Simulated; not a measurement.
## Is this HfTaN2 stable against decomposition?

All numbers below come from DFT PBE, scalar-relativistic, plane waves, PAW. All cells share a 420 eV cutoff and Γ-centred k meshes spaced at most about 0.3 Å⁻¹ (about 0.25 or finer for metals, 2π included). No spin polarisation.

Formation energies are uncorrected and refer to the elements' standard structures at the same level (N₂ as a molecule).

All energies are static (0 K, no zero-point motion). Spin–orbit coupling, which can matter for Hf and Ta, is left out. A magnetic state wasn't ruled out in cells without spin, among them HfTaN2 P-6m2.

The competitors are the elements and 13 reference phases of this chemical system (from databases or known types, among them Hf2N, Hf3N2, Hf3N4, Hf3Ta, Hf4N3, HfN, HfTa, HfTaN2), relaxed at the same level; other known phases may be missing.

The candidate was reached from: random cell.

```cif
data_structure
_symmetry_space_group_name_H-M 'P 1'
_symmetry_Int_Tables_number 1
_cell_length_a 3.7003
_cell_length_b 3.7003
_cell_length_c 4.4260
_cell_angle_alpha 90.000
_cell_angle_beta 90.000
_cell_angle_gamma 120.000
_cell_volume 52.48
loop_
_atom_site_label
_atom_site_type_symbol
_atom_site_fract_x
_atom_site_fract_y
_atom_site_fract_z
_atom_site_occupancy
Hf1 Hf 0.00000 0.00000 0.00000 1
Ta1 Ta 0.66667 0.33333 0.50000 1
N1 N 0.00000 0.00000 0.50000 1
N2 N 0.66667 0.33333 0.00000 1
```

The lowest competing mixture at this composition:

| phase | space group | source | share of atoms | ΔE_f (eV/atom) |
| --- | --- | --- | --- | --- |
| HfN | Fm-3m (No. 225) | textbook type | 0.5000 | -1.657 |
| TaN | P-62m (No. 189) | Materials Project | 0.5000 | -1.164 |

**Question.** What are the hull's energy here, the candidate's formation energy and its margin?

**Answer.** The hull lies at -1.410 eV/atom, the weighted sum of the last column. The candidate has -1.175 eV/atom, which is 0.23 eV/atom above it (0.24 eV/atom from unrounded values). The candidate matches no cell in the subsets of the Crystallography Open Database and the Materials Project at hand. The margin is far too high for a likely synthesis.
